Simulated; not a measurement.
The slice is one period of a {100} plane through atoms; its size isn't given.

Method: r2SCAN (plane waves to 500 eV, PAW, scalar-relativistic). These are valence fields of a PAW run, semicore shells included where kept as valence: close to a nucleus they are smooth pseudo fields.

```
|56777777766555444445556677777776|
|67777777766555444445556677777777|
|77777777666555444445556667777777|
|77777777666555444445556667777777|
|77777776665555444445555666777777|
|77777766665555555555555666677777|
|77777666655555555555555566667777|
|77766666555566666666655556666677|
|66666665555666777776665555666666|
|66666555556677788877766555556666|
|55555555566778888888776655555555|
|55555555667788999998877665555555|
|55555555667889999999887665555555|
|44444455677899999999987765544444|
|44444455678899999999988765544444|
|44444455678899999999988765544444|
|44444455678899999999988765544444|
|44444455677899999999987765544444|
|55555555667889999999887665555555|
|55555555667788999998877665555555|
|55555555566778888888776655555555|
|66666555556677788877766555556666|
|66666665555666777776665555666666|
|77766666555566666666655556666677|
|77777666655555555555555566667777|
|77777766665555555555555666677777|
|77777776665555444445555666777777|
|77777777666555444445556667777777|
|77777777666555444445556667777777|
|67777777766555444445556677777777|
|56777777766555444445556677777776|
|05677777766555444445556677777765|
```
Scale: ten equal steps from -3.00 (start of '0') to 0.83 (end of '9'), in the order '0123456789'. Values: log₁₀ of the valence density in e/Å³. The map has 32 points along u (one character each, u = 0 at the left) and 32 along v (v = 0 in the bottom row). The scale is logarithmic, as a density can span decades between atoms and voids; values under 0.001 e/Å³ are set to 0.001.

```
|xxxx#@@@@@%#*-.   .-*#%@@@@@#xxx|
|xxxx%@@@@@%#+-.   .-+#%@@@@@%xxx|
|xxx#@@@@@@%*=:     :=*%@@@@@@#xx|
|##%@@@@@@%#+:.     .:+#%@@@@@@%#|
|@@@@@@@@@#+-.       .-+#@@@@@@@@|
|@@@@@@@@%+-.         .-+%@@@@@@@|
|@@@@@@@%+-.     .     .-+%@@@@@@|
|@@@@@@%+-.   .--=--.   .-+%@@@@@|
|@@@@%#+-.  .-+*###*+-.  .-+#%@@@|
|%%%%#+-.  .=*%%@@@%%*=.  .-+#%%%|
|###*+-.  .=#%@@@@@@@%#=.  .-+*##|
|**+=:.   -*%@@@@@@@@@%*-   .:=+*|
|---:.   .+%@@@xxxxx@@@%+.   .:--|
|...     -*%@@xxxxxxx@@%*-     ..|
|        -#@@@xxxxxxx@@@#-       |
|       .=#@@@xxxxxxx@@@#=.      |
|        -#@@@xxxxxxx@@@#-       |
|...     -*%@@xxxxxxx@@%*-     ..|
|---:.   .+%@@@xxxxx@@@%+.   .:--|
|**+=:.   -*%@@@@@@@@@%*-   .:=+*|
|###*+-.  .=#%@@@@@@@%#=.  .-+*##|
|%%%%#+-.  .=*%%@@@%%*=.  .-+#%%%|
|@@@@%#+-.  .-+*###*+-.  .-+#%@@@|
|@@@@@@%+-.   .--=--.   .-+%@@@@@|
|@@@@@@@%+-.     .     .-+%@@@@@@|
|@@@@@@@@%+-.         .-+%@@@@@@@|
|@@@@@@@@@#+-.       .-+#@@@@@@@@|
|##%@@@@@@%#+:.     .:+#%@@@@@@%#|
|xxx#@@@@@@%*=:     :=*%@@@@@@#xx|
|xxxx%@@@@@%#+-.   .-+#%@@@@@%xxx|
|xxxx#@@@@@%#*-.   .-*#%@@@@@#xxx|
|xxxx#@@@@@%#*-.   .-*#%@@@@@#xxx|
```
Scale: ten equal steps from 0.02 (start of ' ') to 0.87 (end of '@'), in the order ' .:-=+*#%@'. Values: electron localisation function (ELF). The map has 32 points along u (one character each, u = 0 at the left) and 32 along v (v = 0 in the bottom row). Points within 0.5 Å of a nucleus are blanked (x), as the pseudised field means little there.

Problem. Which relaxed crystal do these maps come from?
A. MnO (rock salt)
B. MgS (rock salt)
C. CaS (rock salt)
D. LiF (rock salt)

Solution. C, CaS (rock salt). Atoms on the slice: Ca at (0.50, 0.50); S at (0.00, 0.00)

All were relaxed with their symmetry unable to fall. At this level the bands of MnO touch or barely overlap; measurements give the solid a gap. MnO is run spin-polarised and with no Hubbard U; the real compound is an antiferromagnetic insulator, a state that this run doesn't describe. Relaxed MnO ends ferromagnetic. The magnetic order is the one the run started from; other orders were not tried. (This holds for the magnetic or f-shell members.)
